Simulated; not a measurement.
VO2 (rutile), relaxed with HSE06 (plane waves, PAW): a = b = 4.526 Å, c = 2.849 Å, α = β = γ = 90.00°.

| Item | Value |
|---|---|
| gap (eV) | 0.14 |
| spin order, net moment (μB/atom) | ferromagnetic; net 0.33 |

Problem. The same phase is relaxed and computed with PBEsol in the same code. What are the cell and these values now?

Solution. a = b = 4.537 Å, c = 2.804 Å, α = β = γ = 90.00°.

- gap (eV): none
- spin order, net moment (μB/atom): ferromagnetic; net 0.33

Spin orders computed, not proven ground states: VO2, rutile with HSE06 ferromagnetic; VO2, rutile with PBEsol ferromagnetic. Not the usual ambient phase: VO2, rutile. All cells were relaxed under the symmetry of their starts (and spin orders); stability against distortions was not tested throughout. No Hubbard U is applied. The HSE06 gap comes from a coarse 5×5×7 k-mesh and a sparse band path, so so small a gap is uncertain and could close on denser k-points. Real rutile VO2 is a paramagnetic metal, with neither a gap nor ferromagnetic order.

Potentials: the earlier of the program's two PAW sets. The files were generated under PBE; for other functionals the program regenerates the frozen cores, and for LDA and PBEsol the local potential too.

The program is a plane-wave DFT code.
